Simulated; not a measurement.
MgGa2O4:
```xyz
14
Lattice="0.0000 4.1698 4.1698 4.1698 0.0000 4.1698 4.1698 4.1698 0.0000" Properties=species:S:1:pos:R:3 pbc="T T T"
Ga     5.2123     5.2123     5.2123
Ga     5.2123     3.1274     3.1274
Ga     3.1274     5.2123     3.1274
Ga     3.1274     3.1274     5.2123
Mg     2.0849     2.0849     2.0849
Mg     0.0000     0.0000     0.0000
O      7.2030     7.2030     7.2030
O      7.2030     5.3064     5.3064
O      5.3064     7.2030     5.3064
O      5.3064     5.3064     7.2030
O      3.2215     3.2215     3.2215
O      3.2215     5.1181     5.1181
O      5.1181     3.2215     5.1181
O      5.1181     5.1181     3.2215
```

Cartesian axes are those of the cell as given.

**Question.** Give the high-frequency dielectric tensor and the Born effective charge tensors of the independent atoms from DFPT, the unnamed program at the r²SCAN level (PAW).

**Answer.** 
ε∞:
```
3.43  0.00  0.00
0.00  3.43  0.00
0.00  0.00  3.43
```
Z* of atom 1 (Ga), rows: field, columns: displacement, in e:
```
2.98  0.42  0.42
0.42  2.98  0.42
0.42  0.42  2.98
```
Z* of atom 5 (Mg), rows: field, columns: displacement, in e:
```
2.12  0.00  0.00
0.00  2.12  0.00
0.00  0.00  2.12
```
Z* of atom 7 (O), rows: field, columns: displacement, in e:
```
-2.02   0.02   0.02
 0.02  -2.02   0.02
 0.02   0.02  -2.02
```

Static charges for comparison (Bader): Ga1 +1.99, Mg5 +1.75, O7 -1.43 e. Born charges measure polarisation by displacement and can exceed these by far.

Space group Fd-3m (spinel). The cell was relaxed with r²SCAN under the symmetry of its start; of distortions, only those at the zone centre were tested. Spin–orbit coupling is left out wherever it is not named.

Potentials: the later of the program's two PAW sets.
